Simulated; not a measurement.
A relaxed structure of SnO2. Space group R-3m (No. 166). Calculation: r2SCAN (plane waves to 500 eV, PAW, scalar-relativistic).

```cif
data_O12Sn6
_chemical_formula_sum 'O12 Sn6'
_space_group_name_H-M_alt 'R-3m :H'
_space_group_IT_number 166
_space_group_name_Hall '-R 3 2"'
_cell_length_a 6.54185
_cell_length_b 6.54185
_cell_length_c 7.42233
_cell_angle_alpha 90.000
_cell_angle_beta 90.000
_cell_angle_gamma 120.000
loop_
_atom_site_label
_atom_site_type_symbol
_atom_site_symmetry_multiplicity
_atom_site_Wyckoff_symbol
_atom_site_fract_x
_atom_site_fract_y
_atom_site_fract_z
_atom_site_occupancy
O1 O 9 d 0.50000 0.50000 0.50000 1
O2 O 3 a 0.00000 0.00000 0.00000 1
Sn1 Sn 6 c 0.00000 0.00000 0.27478 1
```
(The calculation used a cell of 6 atoms; values per cell refer to that cell.)

```yaml
volume_per_atom: 15.28 Å³
density: 5.46 g/cm³
band_gap: zero (metallic)
Density of states at the Fermi level: about 0.51 states/eV/atom (0.05 eV Fermi–Dirac broadening, 10×10×10 k-mesh)
shortest_distances: O–Sn 2.04 Å; O–O 2.26 Å; Sn–Sn 3.34 Å
k-mesh: 10×10×10
```

Band energies at high-symmetry points (eV from the Fermi level; labels of this space group; no spin-orbit coupling), from −5 eV up to 5.0 eV:

```json
[
 {"point": "Γ", "energies": "-4.87 -4.20 -4.20 -3.52 -2.28 -2.03 -2.03 0.00 0.80 0.80 3.05 4.05 4.05"},
 {"point": "L", "energies": "-4.29 -3.25 -2.43 -2.28 -2.20 -2.05 -0.85 -0.56 0.36 0.80 4.80"},
 {"point": "T", "energies": "-3.52 -2.70 -2.60 -2.60 -2.35 -2.35 -1.57 -1.52 -1.52 2.41"},
 {"point": "P0", "energies": "-3.34 -2.67 -2.67 -2.66 -2.43 -2.43 -1.58 -1.37 -1.37 2.20"},
 {"point": "P2", "energies": "-3.34 -2.67 -2.67 -2.66 -2.43 -2.43 -1.58 -1.37 -1.37 2.20"},
 {"point": "F", "energies": "-4.57 -4.34 -3.41 -3.39 -3.15 -2.30 -2.07 -1.79 -1.53 -1.23 0.40 0.73 3.49"}
]
```

No spin polarisation in the result. A trial with spin found a lower state than this one, so it is not the electronic ground state.

The run could not lose the symmetry of its start.

The first start was generated by a random draw of sites in a space group. Materials Project lists a structure of SnO2 in the same space group, R-3m (No. 166); the sites were not compared with it, nor with measured phases. Known forms of SnO2 include space group No. 136.
